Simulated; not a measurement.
TaC (rock salt)

```
CELL_PARAMETERS angstrom
      0.00000     2.23793     2.23793
      2.23793     0.00000     2.23793
      2.23793     2.23793     0.00000
ATOMIC_POSITIONS crystal
  C  0.00000 0.00000 0.00000
  Ta 0.50000 0.50000 0.50000
```

Level of theory: PBE (plane waves to 420 eV, PAW, scalar-relativistic). Harmonic phonons by density-functional perturbation theory on a 18×18×18 k mesh, in cm⁻¹ and rounded to 5; i marks imaginary ones, q is in fractions of the reciprocal vectors of the cell shown, and the three acoustic modes at Γ are left out. Spin-orbit coupling is left out, though Ta is heavy. TaC is run without spin polarisation. TaC was relaxed with its symmetry unable to fall.

Question: Does any mode at Γ, L = (0.5, 0.0, 0.0), X = (0.5, 0.5, 0.0) come out imaginary?

Answer: No imaginary mode at these points (lowest 80 cm⁻¹ at L = (0.5, 0.0, 0.0)); other wave vectors were not tested.

Question: Predict the phonon wavenumbers at Γ, L = (0.5, 0.0, 0.0), X = (0.5, 0.5, 0.0).

Answer: 
```csv
q,wavenumbers (cm⁻¹)
Γ,540 (×3)
"L = (0.5, 0.0, 0.0)","80 (×2), 115, 610 (×2), 660"
"X = (0.5, 0.5, 0.0)","145 (×2), 170, 575 (×2), 605"
```
